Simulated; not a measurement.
An input:

Input:
```yaml
crystal:
  lattice:
    - [3.371309778, -2.3672731977, 0.0]
    - [3.371309778, 2.3672731977, 0.0]
    - [0.0, 0.0, 6.7383617937]
  atoms:
    - { symbol: Ba, position: [0.7507861286, 0.2492138714, 0.25] }
    - { symbol: Ba, position: [0.2492138714, 0.7507861286, 0.75] }
kpoints:
  mp_grid: { grid: [11, 11, 6] }
basis: { xc_grid: 2 }
hamiltonian:
  xc: lda
  pseudopotentials: { kind: paw }
scf:
  occupations: { method: gaussian, width: 0.1 }
relax:
  f_tol: 0.002
  max_steps: 60
  cell: { stress_tol: 0.004 }
output: { eigenvalues: true }
```

Problem. How many symmetry operations and irreducible k-points will the run report?

Solution. 8 operations, 144 of 726 k-points.

Problem. With a cutoff of 420 eV, how many plane waves at Γ?

Solution. 2103.

It took about 100 core-seconds (a rough figure) on shared server cores.

The cell is bcc barium (W type), slightly distorted, so that its symmetry is orthorhombic and not the cubic Im-3m. This lower symmetry was held in the LDA relaxation and sets the counts of operations and k-points. Spin–orbit coupling is left out wherever it is not named.

Potentials: the later of the program's two PAW sets.

The program is a plane-wave DFT code.
